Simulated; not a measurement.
Y$_{2}$NO$_{2}$:
```yaml
crystal:
  lattice:
    - [3.52518, 0.00000, 0.00000]
    - [-1.76259, 3.05289, 0.00000]
    - [0.00000, 0.00000, 36.00000]
  atoms:
    - { symbol: O, position: [0.33333, 0.66667, 0.43604] }
    - { symbol: Y, position: [0.66667, 0.33333, 0.45617] }
    - { symbol: N, position: [0.00000, 0.00000, 0.49943] }
    - { symbol: Y, position: [0.33333, 0.66667, 0.54005] }
    - { symbol: O, position: [0.00000, 0.00000, 0.56396] }
```
The run is spin-polarised; directions of the spins, atom by atom: 0 0 ↑ 0 ↑ (mostly on N, with a smaller part on the last O).
The layer is periodic in x and y and isolated along z.

In-plane strain on the r²SCAN+D4-relaxed layer, atoms relaxed; DFT-r²SCAN+D4 with PAW potentials. Band edges on the k-mesh, from the energy at which free states outside the layer begin. Strained cells keep their symmetry and size, so buckling under compression is not allowed; words on stability below refer to the unstrained layer.

```json
[
 {"strain x / y (%)": "-4 / -4", "ΔE (meV/atom)": "58.0", "tension xx (N/m)": "-11.47", "tension yy (N/m)": "-11.47", "thickness (Å)": "4.79", "VBM (eV)": "-6.71", "CBM (eV)": "-5.67"},
 {"strain x / y (%)": "-2 / -2", "ΔE (meV/atom)": "14.2", "tension xx (N/m)": "-5.45", "tension yy (N/m)": "-5.45", "thickness (Å)": "4.69", "VBM (eV)": "-6.48", "CBM (eV)": "-5.22"},
 {"strain x / y (%)": "-1 / 0", "ΔE (meV/atom)": "?", "tension xx (N/m)": "?", "tension yy (N/m)": "?", "thickness (Å)": "?", "VBM (eV)": "?", "CBM (eV)": "?"},
 {"strain x / y (%)": "0 / 0", "ΔE (meV/atom)": "0.0", "tension xx (N/m)": "0.00", "tension yy (N/m)": "0.00", "thickness (Å)": "4.61", "VBM (eV)": "-6.27", "CBM (eV)": "-4.82"},
 {"strain x / y (%)": "1 / 0", "ΔE (meV/atom)": "1.1", "tension xx (N/m)": "1.65", "tension yy (N/m)": "0.87", "thickness (Å)": "4.58", "VBM (eV)": "-6.22", "CBM (eV)": "-4.72"},
 {"strain x / y (%)": "2 / 2", "ΔE (meV/atom)": "?", "tension xx (N/m)": "?", "tension yy (N/m)": "?", "thickness (Å)": "?", "VBM (eV)": "?", "CBM (eV)": "?"},
 {"strain x / y (%)": "4 / 4", "ΔE (meV/atom)": "52.1", "tension xx (N/m)": "9.02", "tension yy (N/m)": "9.02", "thickness (Å)": "4.46", "VBM (eV)": "-5.94", "CBM (eV)": "-4.28"}
]
```

Some entries are withheld; supply them.


- -1 / 0, ΔE (meV/atom): 1.2
- -1 / 0, tension xx (N/m): -1.73
- -1 / 0, tension yy (N/m): -0.90
- -1 / 0, thickness (Å): 4.63
- -1 / 0, VBM (eV): -6.31
- -1 / 0, CBM (eV): -4.91
- 2 / 2, ΔE (meV/atom): 13.4
- 2 / 2, tension xx (N/m): 4.83
- 2 / 2, tension yy (N/m): 4.83
- 2 / 2, thickness (Å): 4.53
- 2 / 2, VBM (eV): -6.09
- 2 / 2, CBM (eV): -4.49

Space group P3m1 (M2XT2 MXene (mixed sites)-type). The layer was typed in or built on a layer type; whether it exists free-standing was not checked. The r²SCAN+D4 relaxation kept the symmetry of its start; its stability against distortions is not shown here. Spin order of the final state: ferromagnetic, chosen from 2 collinear starts compared on coarse meshes (ties went to the first, and starts can fall back to one state), not a proven ground state. Other orbital occupations within this spin state were not tried. No Hubbard U is applied. Scalar-relativistic: spin–orbit coupling is off unless named, which matters more the heavier the elements.

Potentials: the later of the program's two PAW sets.

Edges and masses are those of Kohn–Sham bands, whose gap is no quasiparticle gap.
